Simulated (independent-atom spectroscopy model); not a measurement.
X-ray reflectivity of B₄C / Ag / Pd / Rh / MgO

Simulated: specular X-ray reflectivity by Parratt recursion with Névot-Croce roughness and Henke factors; no beam divergence or background; θ is the grazing angle of incidence, not 2θ. Photon energy 8047.8 eV; layers from the top.

```csv
layer,density (g/cm³),thickness (nm),roughness of its top (nm)
B₄C,2.18,3.3,0.46
Ag,9.73,7.54,0.6
Pd,11.64,8.72,0.72
Rh,11.45,5.77,0.35
MgO,3.58,substrate,0.64
```

(θ (°), log₁₀ R): (0.090, -0.01), (0.130, -0.01), (0.170, -0.02), (0.210, -0.03), (0.250, -0.04), (0.290, -0.05), (0.330, -0.08), (0.370, -0.12), (0.410, -0.20), (0.450, -0.47), (0.490, -2.04), (0.530, -1.36), (0.570, -2.01), (0.610, -2.11), (0.650, -1.63), (0.690, -1.82), (0.730, -2.61), (0.770, -3.00), (0.810, -2.33), (0.850, -2.31), (0.890, -2.75), (0.930, -4.98), (0.970, -3.09), (1.010, -2.78), (1.050, -3.02), (1.090, -4.04), (1.130, -3.42), (1.170, -2.95), (1.210, -2.97), (1.250, -3.39), (1.290, -4.03), (1.330, -3.50), (1.370, -3.32), (1.410, -3.53), (1.450, -4.31), (1.490, -4.46), (1.530, -3.86), (1.570, -3.85), (1.610, -4.28), (1.650, -5.22)

The reflectivity stays below one half from 0.45° on. Away from its ends the grid shows 7 minima deeper than 0.02 in log₁₀ R, and log₁₀ R is -5.2 at 1.65°.
